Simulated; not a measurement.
Input:

CuRhO$_{2}$:
```xyz
4
Lattice="1.5612 0.9014 5.7050 -1.5612 0.9014 5.7050 0.0000 -1.8027 5.7050" Properties=species:S:1:pos:R:3 pbc="T T T"
Cu     0.0000     0.0000     0.0000
Rh     0.0000     0.0000     8.5575
O      0.0000     0.0000    15.2688
O      0.0000     0.0000     1.8462
```

This is the PBE-relaxed structure. x, y and z are the axes in which the lattice vectors are written.

Task: All from DFT-PBE with PAW potentials, unless another level is named. Estimate the smallest direct gap on the standard path.

Result: 1.02 eV.

Task: And the band gap?

Result: 0.65 eV (indirect).

Task: Predict the formation energy from the elements (no fitted shifts).

Result: -59 kJ/mol of atoms.

Task: Predict the conduction-band minimum.

Result: off the standard path, at k = (0.094, 0.422, 0.422).

Space group R-3m. The workflow started from a Materials Project entry (that database holds measured and hypothetical structures alike); the Crystallography Open Database files this formula in space group No. 166, but the cells were not matched. Its standing as an ambient phase is unchecked. The cell was relaxed with PBE under the symmetry of its start; whether a distortion lowers the energy is not shown. No spin polarisation was allowed. No Hubbard U is applied. The references are the lowest solids computed at this level, not always the standard phases (solids in place of the gases). Scalar-relativistic: spin–orbit coupling is off unless named, which matters more the heavier the elements.

Potentials: the later of the program's two PAW sets.
